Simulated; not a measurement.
A run. Input:

Input:
```yaml
crystal:
  lattice:
    - [1.63899, -4.98367, 0.0]
    - [1.63899, 4.98367, 0.0]
    - [0.0, 0.0, 4.11352]
  atoms:
    - { symbol: Ta, position: [0.639, 0.361, 0.25] }
    - { symbol: Mo, position: [0.918, 0.082, 0.25] }
    - { symbol: Ta, position: [0.361, 0.639, 0.75] }
    - { symbol: Mo, position: [0.082, 0.918, 0.75] }
kpoints:
  mp_grid: { grid: [11, 11, 8] }
hamiltonian:
  xc: r2scan
  pseudopotentials: { kind: paw }
scf:
  occupations: { method: gaussian, width: 0.1 }
relax:
  f_tol: 0.02
  max_steps: 150
  cell: {}
output: { eigenvalues: true }
```

Output (shortened):

```
Pseudopotential: Ta, paw, valence charge 13
Pseudopotential: Mo, paw, valence charge 14
Functional definition: r2SCAN
Crystal: 4 atoms, lattice volume = 67.200 Å³
Basis set: ecut = 500 eV, 1709 PW (Γ), exchange–correlation on 160×160×120 points (64 copies of the dense FFT grid, shifted against one another)
Bands: 33, of which v1, the nominal top of the filled ones, is band 27 counted from 1 (26 counted from 0)
Symmetry: 8 space group operations
Space group: Cmcm (ITA 63), of the structure as read, at distance tolerance 4.1e-5 Å
k-points: 180 of 968
SCF 1 converged in 7 iterations: F = -29821.498105 eV  dr2 = 3.46e-8
relax step   1: F+E_penalty+E_count = -29821.49810464 eV  Δ(F+E_penalty+E_count) = +0.000e0 eV  max|allowed force component| = 1.802e0 eV/Å  Δτ_max = 0.0000 Å  P = +13.386 GPa  Ω = 67.200 Å³  (7 SCF iters, dr2 threshold 1.00e-7 eV, accepted)
Crystal: 4 atoms, lattice volume = 72.782 Å³
Basis set: ecut = 500 eV, 1841 PW (Γ), exchange–correlation on 160×160×120 points (64 copies of the dense FFT grid, shifted against one another)
SCF 2 converged in 9 iterations: F = -29821.866251 eV  dr2 = 2.59e-7
relax step   2: F+E_penalty+E_count = -29821.86625058 eV  Δ(F+E_penalty+E_count) = -3.681e-1 eV  max|allowed force component| = 4.663e-1 eV/Å  Δτ_max = 0.1176 Å  P = -8.085 GPa  Ω = 72.782 Å³  energy of the carried Pulay correction = -2.182e-3 eV  (9 SCF …
Crystal: 4 atoms, lattice volume = 69.628 Å³
Basis set: ecut = 500 eV, 1765 PW (Γ), exchange–correlation on 160×160×120 points (64 copies of the dense FFT grid, shifted against one another)
SCF 3 converged in 7 iterations: F = -29822.034178 eV  dr2 = 3.55e-8
relax step   3: F+E_penalty+E_count = -29822.03417834 eV  Δ(F+E_penalty+E_count) = -1.679e-1 eV  max|allowed force component| = 1.068e-1 eV/Å  Δτ_max = 0.0385 Å  P = -0.433 GPa  Ω = 69.628 Å³  energy of the carried Pulay correction = -9.710e-4 eV  (7 SCF …
Crystal: 4 atoms, lattice volume = 68.942 Å³
Basis set: ecut = 500 eV, 1749 PW (Γ), exchange–correlation on 160×160×120 points (64 copies of the dense FFT grid, shifted against one another)
SCF 4 converged in 7 iterations: F = -29822.049418 eV  dr2 = 6.18e-8
relax step   4: F+E_penalty+E_count = -29822.04941753 eV  Δ(F+E_penalty+E_count) = -1.524e-2 eV  max|allowed force component| = 1.343e-1 eV/Å  Δτ_max = 0.0391 Å  P = +1.264 GPa  Ω = 68.942 Å³  energy of the carried Pulay correction = -7.004e-4 eV  (7 SCF …
Crystal: 4 atoms, lattice volume = 69.028 Å³
SCF 5 converged in 7 iterations: F = -29822.058054 eV  dr2 = 1.05e-7
relax step   5: F+E_penalty+E_count = -29822.05805386 eV  Δ(F+E_penalty+E_count) = -8.636e-3 eV  max|allowed force component| = 5.900e-2 eV/Å  Δτ_max = 0.0344 Å  P = +0.887 GPa  Ω = 69.028 Å³  energy of the carried Pulay correction = -7.343e-4 eV  (7 SCF …
Crystal: 4 atoms, lattice volume = 69.431 Å³
Basis set: ecut = 500 eV, 1757 PW (Γ), exchange–correlation on 160×160×120 points (64 copies of the dense FFT grid, shifted against one another)
SCF 6 converged in 7 iterations: F = -29822.063239 eV  dr2 = 2.34e-8
relax step   6: F+E_penalty+E_count = -29822.06323903 eV  Δ(F+E_penalty+E_count) = -5.185e-3 eV  max|allowed force component| = 7.085e-2 eV/Å  Δτ_max = 0.0169 Å  P = -0.130 GPa  Ω = 69.431 Å³  energy of the carried Pulay correction = -8.934e-4 eV  (7 SCF …
Crystal: 4 atoms, lattice volume = 69.788 Å³
Basis set: ecut = 500 eV, 1777 PW (Γ), exchange–correlation on 160×160×120 points (64 copies of the dense FFT grid, shifted against one another)
SCF 7 converged in 6 iterations: F = -29822.076902 eV  dr2 = 3.87e-7
relax step   7: F+E_penalty+E_count = -29822.07690216 eV  Δ(F+E_penalty+E_count) = -1.366e-2 eV  max|allowed force component| = 4.968e-2 eV/Å  Δτ_max = 0.0105 Å  P = -0.459 GPa  Ω = 69.788 Å³  energy of the carried Pulay correction = -1.034e-3 eV  (6 SCF …
Crystal: 4 atoms, lattice volume = 69.873 Å³
Basis set: ecut = 500 eV, 1785 PW (Γ), exchange–correlation on 160×160×120 points (64 copies of the dense FFT grid, shifted against one another)
SCF 8 converged in 7 iterations: F = -29822.085251 eV  dr2 = 4.50e-8
relax step   8: F+E_penalty+E_count = -29822.08525133 eV  Δ(F+E_penalty+E_count) = -8.349e-3 eV  max|allowed force component| = 8.784e-2 eV/Å  Δτ_max = 0.0119 Å  P = -0.351 GPa  Ω = 69.873 Å³  energy of the carried Pulay correction = -1.067e-3 eV  (7 SCF …
Crystal: 4 atoms, lattice volume = 70.267 Å³
Basis set: ecut = 500 eV, 1795 PW (Γ), exchange–correlation on 160×160×120 points (64 copies of the dense FFT grid, shifted against one another)
SCF 9 converged in 8 iterations: F = -29822.106764 eV  dr2 = 9.88e-8
relax step   9: F+E_penalty+E_count = -29822.10676437 eV  Δ(F+E_penalty+E_count) = -2.151e-2 eV  max|allowed force component| = 9.952e-2 eV/Å  Δτ_max = 0.0138 Å  P = +0.264 GPa  Ω = 70.267 Å³  energy of the carried Pulay correction = -1.221e-3 eV  (8 SCF …
Crystal: 4 atoms, lattice volume = 70.820 Å³
the search or the solves at the SCF's close seem to have found levels that the self-consistency loop had missed (the run counts 1) …
SCF 10 converged in 8 iterations: F = -29822.159113 eV  dr2 = 1.06e-7
relax step  10: F+E_penalty+E_count = -29822.15911268 eV  Δ(F+E_penalty+E_count) = -5.235e-2 eV  max|allowed force component| = 4.641e-1 eV/Å  Δτ_max = 0.0174 Å  P = +0.340 GPa  Ω = 70.820 Å³  energy of the carried Pulay correction = -1.436e-3 eV  (8 SCF …
Crystal: 4 atoms, lattice volume = 70.206 Å³
Basis set: ecut = 500 eV, 1775 PW (Γ), exchange–correlation on 160×160×120 points (64 copies of the dense FFT grid, shifted against one another)
SCF 11 converged in 8 iterations: F = -29822.382967 eV  dr2 = 3.94e-8
relax step  11: F+E_penalty+E_count = -29822.38296735 eV  Δ(F+E_penalty+E_count) = -2.239e-1 eV  max|allowed force component| = 3.405e-1 eV/Å  Δτ_max = 0.0701 Å  P = +1.164 GPa  Ω = 70.206 Å³  energy of the carried Pulay correction = -1.197e-3 eV  (8 SCF …
Crystal: 4 atoms, lattice volume = 69.933 Å³
Basis set: ecut = 500 eV, 1769 PW (Γ), exchange–correlation on 160×160×120 points (64 copies of the dense FFT grid, shifted against one another)
the search or the solves at the SCF's close seem to have found levels that the self-consistency loop had missed (the run counts 3) …
SCF 12 converged in 8 iterations: F = -29822.462475 eV  dr2 = 2.91e-8
relax step  12: F+E_penalty+E_count = -29822.46247524 eV  Δ(F+E_penalty+E_count) = -7.951e-2 eV  max|allowed force component| = 5.164e-1 eV/Å  Δτ_max = 0.0709 Å  P = +0.873 GPa  Ω = 69.933 Å³  energy of the carried Pulay correction = -1.090e-3 eV  (8 SCF …
Crystal: 4 atoms, lattice volume = 70.331 Å³
Basis set: ecut = 500 eV, 1819 PW (Γ), exchange–correlation on 160×160×120 points (64 copies of the dense FFT grid, shifted against one another)
SCF 13 converged in 7 iterations: F = -29822.362917 eV  dr2 = 8.55e-8
relax step  13: F+E_penalty+E_count = -29822.36291749 eV  Δ(F+E_penalty+E_count) = +9.956e-2 eV  max|allowed force component| = 1.063e0 eV/Å  Δτ_max = 0.0345 Å  P = -1.510 GPa  Ω = 70.331 Å³  energy of the carried Pulay correction = -1.246e-3 eV  (7 SCF …
Crystal: 4 atoms, lattice volume = 70.625 Å³
Basis set: ecut = 500 eV, 1791 PW (Γ), exchange–correlation on 160×160×120 points (64 copies of the dense FFT grid, shifted against one another)
SCF 14 converged in 10 iterations: F = -29822.490551 eV  dr2 = 1.52e-11
relax step  14: F+E_penalty+E_count = -29822.49055075 eV  Δ(F+E_penalty+E_count) = -2.808e-2 eV  max|allowed force component| = 4.122e-1 eV/Å  Δτ_max = 0.0342 Å  P = -1.095 GPa  Ω = 70.625 Å³  energy of the carried Pulay correction = -1.360e-3 eV  (10 SCF iters, accepted)
Crystal: 4 atoms, lattice volume = 69.990 Å³
SCF 15 converged in 7 iterations: F = -29822.505418 eV  dr2 = 5.38e-8
relax step  15: F+E_penalty+E_count = -29822.50541805 eV  Δ(F+E_penalty+E_count) = -1.487e-2 eV  max|allowed force component| = 2.560e-2 eV/Å  Δτ_max = 0.0233 Å  P = +0.159 GPa  Ω = 69.990 Å³  energy of the carried Pulay correction = -1.113e-3 eV  (7 SCF …
Crystal: 4 atoms, lattice volume = 70.033 Å³
Basis set: ecut = 500 eV, 1787 PW (Γ), exchange–correlation on 160×160×120 points (64 copies of the dense FFT grid, shifted against one another)
SCF 16 converged in 6 iterations: F = -29822.507184 eV  dr2 = 2.33e-7
relax step  16: F+E_penalty+E_count = -29822.50718408 eV  Δ(F+E_penalty+E_count) = -1.766e-3 eV  max|allowed force component| = 2.516e-2 eV/Å  Δτ_max = 0.0020 Å  P = +0.119 GPa  Ω = 70.033 Å³  energy of the carried Pulay correction = -1.130e-3 eV  (6 SCF …
Crystal: 4 atoms, lattice volume = 70.123 Å³
SCF 17 converged in 5 iterations: F = -29822.507203 eV  dr2 = 1.99e-8
relax step  17: F+E_penalty+E_count = -29822.50720273 eV  Δ(F+E_penalty+E_count) = -1.865e-5 eV  max|allowed force component| = 5.470e-3 eV/Å  Δτ_max = 0.0013 Å  P = -0.145 GPa  Ω = 70.123 Å³  energy of the carried Pulay correction = -1.165e-3 eV  (5 SCF …
Crystal: 4 atoms, lattice volume = 70.075 Å³
SCF 18 converged in 4 iterations: F = -29822.507246 eV  dr2 = 4.21e-8
relax step  18: F+E_penalty+E_count = -29822.50724595 eV  Δ(F+E_penalty+E_count) = -4.322e-5 eV  max|allowed force component| = 5.242e-4 eV/Å  Δτ_max = 0.0001 Å  P = +0.003 GPa  Ω = 70.075 Å³  energy of the carried Pulay correction = -1.146e-3 eV  (4 SCF …
Crystal: 4 atoms, lattice volume = 70.075 Å³
Basis set: ecut = 500 eV, 1787 PW (Γ), exchange–correlation on 192×192×100 points (64 copies of the dense FFT grid, shifted against one another)
SCF 19 converged in 7 iterations: F = -29822.519975 eV  dr2 = 3.05e-11
relax step  19: F+E_penalty+E_count = -29822.51997458 eV  Δ(F+E_penalty+E_count) = -1.273e-2 eV  max|allowed force component| = 3.603e-3 eV/Å  Δτ_max = 0.0000 Å  P = +0.190 GPa  Ω = 70.075 Å³  stress off target by 5.23e-1 GPa  SCF on the basis re-selected at …
Crystal: 4 atoms, lattice volume = 70.119 Å³
Basis set: ecut = 500 eV, 1779 PW (Γ), exchange–correlation on 192×192×100 points (64 copies of the dense FFT grid, shifted against one another)
SCF 20 converged in 4 iterations: F = -29822.520345 eV  dr2 = 3.74e-7
relax step  20: F+E_penalty+E_count = -29822.52034509 eV  Δ(F+E_penalty+E_count) = -3.705e-4 eV  max|allowed force component| = 6.781e-3 eV/Å  Δτ_max = 0.0015 Å  P = +0.061 GPa  Ω = 70.119 Å³  energy of the carried Pulay correction = -1.876e-5 eV  (4 SCF …
Crystal: 4 atoms, lattice volume = 70.132 Å³
Basis set: ecut = 500 eV, 1783 PW (Γ), exchange–correlation on 192×192×100 points (64 copies of the dense FFT grid, shifted against one another)
SCF 21 converged in 5 iterations: F = -29822.520417 eV  dr2 = 5.38e-8
relax step  21: F+E_penalty+E_count = -29822.52041740 eV  Δ(F+E_penalty+E_count) = -7.230e-5 eV  max|allowed force component| = 5.118e-4 eV/Å  Δτ_max = 0.0011 Å  P = -0.004 GPa  Ω = 70.132 Å³  energy of the carried Pulay correction = -2.379e-5 eV  (5 SCF …
Crystal: 4 atoms, lattice volume = 70.132 Å³
SCF 22 converged in 6 iterations: F = -29822.520434 eV  dr2 = 3.42e-12
relax step  22: F+E_penalty+E_count = -29822.52043429 eV  Δ(F+E_penalty+E_count) = -1.689e-5 eV  max|allowed force component| = 4.002e-4 eV/Å  Δτ_max = 0.0000 Å  P = -0.004 GPa  Ω = 70.132 Å³  stress off target by 1.25e-2 GPa  SCF on the basis re-selected at …
SCF converged after 6 iterations
Free energy (F): -29822.520434 eV
Harris-Foulkes:  -29822.520434 eV  (|F-HF|=0.00e0)
Internal energy: -29822.507266 eV  (E = F + TS)
E sigma→0 (E₀):  -29822.513850 eV
Entropy (-TS):   -0.013169 eV (-3.292 meV/atom)
Fermi energy:    18.778619 eV
--- Per-component energies (eV) ---
  E_band       = -421.495745
  E_kinetic    = 1615.835678
  E_local      = -2930.353676  (includes V_loc(G=0)·N_el)
  E_nonlocal   = 318.465516
  E_hartree    = 1002.926834
  E_xc         = -765.074891
  E_vxc        = -956.002009  (∫ρ·V_xc dr)
  E_paw        = -23281.789131  (= ΣΔE_a)
  E_vpaw       = -531.976265  (= ΣTr[D̂ρ^β])
  E_aug_tail   = 0.000170  (compensation charges beyond the density's cutoff)
  E_vtau       = 56.681218  (kinetic-family band-sum trace: ∫τ·v_τ [+ j·A + Jᵃ·Aᵃ] dr)
  E_ewald      = -5780.562797
  E_core_change = -1.954968  (= ΣΔE_core)
  E_smearing   = -0.013169  (= −TS)
  E_closure    =  0.000000  (closes the sum)
  Σ components = -29822.520434   (vs F -29822.520434, Δ=0.00e0)
--- Forces (eV/Å), atoms counted from 1 ---
  atom   1  Ta     0.00000000     0.00038279     0.00000000
  atom   2  Mo     0.00000000     0.00040017     0.00000000
  atom   3  Ta     0.00000000    -0.00038279     0.00000000
  atom   4  Mo     0.00000000    -0.00040017     0.00000000
  max |Σ_I F_I| component: 3.47e-18 eV/Å
--- Stress (GPa, compression-positive) ---
       -0.003199       0.000000       0.000000
        0.000000       0.003851       0.000000
        0.000000       0.000000      -0.012454
  P = ⅓ Tr σ = -0.0039 GPa (-0.039 kbar)
--- Band table (eV; the first three rows and the last of 180) ---
  k-point 0: bands = ["-50.5162", "-50.4368", "-43.8086", "-43.5087", "-17.5912", "-17.5454", "-17.1515", "-16.9961", "-16.8359", "-16.7907", "-16.6073", "-16.3115", "-16.2235", "-16.0609", "-16.0036", "-15.9078", "10.9324", "13.7687", "14.8873", "14.9110", …
  k-point 1: bands = ["-50.5121", "-50.4387", "-43.7963", "-43.5193", "-17.6311", "-17.5767", "-17.1301", "-16.9800", "-16.8977", "-16.8683", "-16.4749", "-16.2351", "-16.2200", "-16.0886", "-16.0255", "-15.9692", "11.2561", "13.9928", "14.7757", "14.8966", …
  k-point 2: bands = ["-50.5010", "-50.4448", "-43.7618", "-43.5497", "-17.7329", "-17.6700", "-17.0720", "-16.9427", "-16.9424", "-16.8960", "-16.3302", "-16.2608", "-16.2156", "-16.0856", "-16.0822", "-16.0386", "12.1518", "14.2889", "14.7901", "14.8328", …
  k-point 179: bands = ["-50.4693", "-50.4693", "-43.6528", "-43.6528", "-17.7807", "-17.7807", "-17.0467", "-17.0467", "-16.9333", "-16.9333", "-16.2402", "-16.2402", "-16.1919", "-16.1919", "-16.0620", "-16.0620", "13.9811", "13.9811", "15.3960", "15.3960", …
--- Relaxed structure (20 steps of the walk, 19 accepted, 2 SCFs on fresh bases) ---
  F+E_penalty+E_count = -29822.52043429 eV   max|allowed force component| = 4.002e-4 eV/Å   (the final SCF, on the basis selected at the relaxed cell)
  cell:  # Å, volume = 70.1319 Å³
    - [1.619496723997771, -6.37917147314541, 1.6991289353267608e-17]
    - [1.619496723997771, 6.37917147314541, 1.6991289353267608e-17]
    - [4.264456072364895e-17, 0.0, 3.3942279095706804]
  atoms:
    - { symbol: Ta, position: [0.6807767499574052, 0.3192232500425948, 0.25] }
    - { symbol: Mo, position: [0.9272653763891909, 0.07273462361080929, 0.25] }
    - { symbol: Ta, position: [0.3192232500425948, 0.6807767499574052, 0.75] }
    - { symbol: Mo, position: [0.07273462361080928, 0.9272653763891909, 0.75] }
```

Cost: about 18 core-minutes (a rough figure) on shared cores.

The start of the workflow was typed in or built on a structure type; neither database checked (COD, Materials Project) lists it. Its standing as an ambient phase is unchecked. The r²SCAN relaxation kept the symmetry of its start; its stability against distortions is not shown here. The run is not spin-polarised. Its formation energy is positive at this level, so the cell may be metastable or incomplete. Scalar-relativistic: spin–orbit coupling is off unless named, which matters more the heavier the elements.

Potentials: the later of the program's two PAW sets.

The program is a plane-wave DFT code.
